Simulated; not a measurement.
**Does relaxation matter for the field gradients of K₃Ir₂O₆?**

Start: a measured structure from the Crystallography Open Database (COD), atoms as given.

```cif
data_K3Ir2O6
_symmetry_space_group_name_H-M 'R-3:H'
_symmetry_Int_Tables_number 148
_cell_length_a 10.7907
_cell_length_b 10.7907
_cell_length_c 10.5055
_cell_angle_alpha 90.000
_cell_angle_beta 90.000
_cell_angle_gamma 120.000
loop_
_atom_site_label
_atom_site_type_symbol
_atom_site_symmetry_multiplicity
_atom_site_Wyckoff_symbol
_atom_site_fract_x
_atom_site_fract_y
_atom_site_fract_z
K K 18 f 0.7046 0.6429 0.5090
Ir7 Ir 3 a 0.0000 0.0000 0.0000
Ir8 Ir 3 b 0.0000 0.0000 0.5000
Ir9 Ir 6 c 0.0000 0.0000 0.2496
O11 O 18 f 0.8170 0.4621 0.4570
O17 O 18 f 0.0286 0.1524 0.3745
```

One atom of each set is listed; the run and its k-mesh use a cell of 22 atoms with edges of 7.15, 7.15, 7.15 Å.

All values are calculated (DFT, PBE, plane waves and PAW, scalar-relativistic, 420 eV cutoff, Γ-centred 5×5×5 k-points, Fermi–Dirac smearing 0.05 eV), not measured.

The largest force at the start is 0.17 eV/Å. Relaxing the ions at fixed cell moves them by 0.015 Å at most (atom 1, K) and 0.011 Å rms.

| site | moved (Å) | first shell before | first shell after | V_zz before (10²¹ V/m²) | η before |
| --- | --- | --- | --- | --- | --- |
| K | 0.015 | 6 O at 2.61–2.88 Å | 6 O at 2.61–2.88 Å | 2.48 | 0.90 |
| Ir7 | 0.000 | 6 O at 2.00 Å | 6 O at 2.01 Å | 12.62 | 0.00 |
| Ir8 | 0.000 | 6 O at 2.01 Å | 6 O at 2.01 Å | 9.49 | 0.00 |
| Ir9 | 0.004 | 6 O at 2.00–2.01 Å | 6 O at 2.01–2.02 Å | 11.49 | 0.00 |
| O11 | 0.008 | 2 Ir at 2.00–2.01 Å, angle 82° | 2 Ir at 2.01–2.02 Å, angle 81° | -7.60 | 0.27 |
| O17 | 0.011 | 2 Ir at 2.00–2.01 Å, angle 82° | 2 Ir at 2.01 Å, angle 82° | -7.83 | 0.23 |

(1) What are V_zz and η after the relaxation?

## Answers

(1) 

| site | V_zz after | η after | change of V_zz |
| --- | --- | --- | --- |
| K | 2.49 | 0.90 | +0.01 |
| Ir7 | 12.41 | 0.00 | -0.21 |
| Ir8 | 10.92 | 0.00 | +1.43 |
| Ir9 | 12.08 | 0.00 | +0.59 |
| O11 | -7.76 | 0.25 | -0.16 |
| O17 | -7.94 | 0.20 | -0.11 |

The largest change of V_zz is on Ir8, from 9.49 to 10.92. In per cent, |V_zz| changes by 0 on K, -2 to +15 on Ir, +1 to +2 on O (all sites that start above 2).

The run finds no gap above 0.1 eV (a metal, or nearly one), so the gradients can move by 10 % or more with the k-mesh. Spin–orbit coupling is left out, which by the program's warning shifts gradients at and beside heavy atoms such as Ir by some per cent, and by up to a factor of two. Semilocal functionals can leave a metal where correlation in the d or f shell opens a gap in the real compound, and that would change the values at and beside Ir.

Of two timed runs behind this (inputs of 22 atoms), the shorter needed 39 s of wall time and the longer 82 s, on 2 threads of Arm Neoverse V2. Launch command: `dft run input.yaml --threads 2 --pin off --max-ram 5120MiB --backend cpu --events-out ev --progress --plain --runs-dir out`. The hosts were shared, so the times are rough. The program was a development build.
